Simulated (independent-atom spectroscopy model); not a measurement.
# X-ray reflectivity of Pd / Pt / TaN / GaAs

Model calculation of the specular X-ray reflectivity by Parratt recursion with Névot-Croce roughness and Henke factors; no beam divergence or background; θ is the grazing angle of incidence, not 2θ. Photon energy 17479.3 eV; layers from the top.

```csv
layer,density (g/cm³),thickness (nm),roughness of its top (nm)
Pd,10.52,2.81,0.91
Pt,21.03,2.38,0.5
TaN,12.83,35.4,0.79
GaAs,5.32,substrate,0.47
```

(θ (°), log₁₀ R): (0.060, -0.01), (0.070, -0.01), (0.080, -0.01), (0.090, -0.02), (0.100, -0.02), (0.110, -0.02), (0.120, -0.02), (0.130, -0.03), (0.140, -0.03), (0.150, -0.04), (0.160, -0.04), (0.170, -0.05), (0.180, -0.06), (0.190, -0.07), (0.200, -0.10), (0.210, -0.14), (0.220, -0.23), (0.230, -0.33), (0.240, -0.47), (0.250, -0.51), (0.260, -0.65), (0.270, -0.78), (0.280, -0.78), (0.290, -0.92), (0.300, -1.14), (0.310, -1.14), (0.320, -1.16), (0.330, -1.38), (0.340, -1.63), (0.350, -1.60), (0.360, -1.58), (0.370, -1.77), (0.380, -2.14), (0.390, -2.21), (0.400, -2.05), (0.410, -2.08), (0.420, -2.35), (0.430, -2.78), (0.440, -2.69), (0.450, -2.42), (0.460, -2.40), (0.470, -2.62), (0.480, -3.03), (0.490, -2.92), (0.500, -2.61), (0.510, -2.54), (0.520, -2.73), (0.530, -3.09), (0.540, -3.04), (0.550, -2.75), (0.560, -2.68), (0.570, -2.86), (0.580, -3.23), (0.590, -3.22), (0.600, -2.94), (0.610, -2.88), (0.620, -3.07), (0.630, -3.47), (0.640, -3.47), (0.650, -3.18)

The reflectivity stays below one half from 0.23° on. Away from its ends the grid shows 7 minima deeper than 0.02 in log₁₀ R, and log₁₀ R is -3.2 at 0.65°.
